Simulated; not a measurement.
GaAs:
Space group P6₃mc (No. 186); a = 3.9480 Å, b = 3.9480 Å, c = 6.5104 Å, α = 90.00°, β = 90.00°, γ = 120.00°

| atom | site | symmetry | x | y | z |
|---|---|---|---|---|---|
| Ga | 2b | 3m. | 0.3333 | 0.6667 | 0.0001 |
| As | 2b | 3m. | 0.3333 | 0.6667 | 0.3739 |

Relaxed with LDA.

### Question
Decompose the optical modes at the zone centre into irreducible representations, and say which are infrared and Raman allowed.

### Answer
Point group 6mm: Γ_opt = A1 + 2B1 + E1 + 2E2. Infrared: A1, E1. Raman: A1, E1, E2.

### Question
Assign frequencies (DFPT, LDA (plane waves, PAW); without the LO–TO term).

### Answer
E2 55, B1 207, B1 238, E2 258, A1 268, E1 270 cm⁻¹.

Subscripts of B labels follow the axes of the standard setting.

Space group P6_3mc (wurtzite). The first step of the workflow began from a Materials Project structure, measured or hypothetical; the Crystallography Open Database copy checked does not list it. It is not the phase usual at ambient conditions (space group No. 216). The LDA relaxation kept the symmetry of its start; phonons on a q-mesh show no instability.

Potentials: the later of the program's two PAW sets.
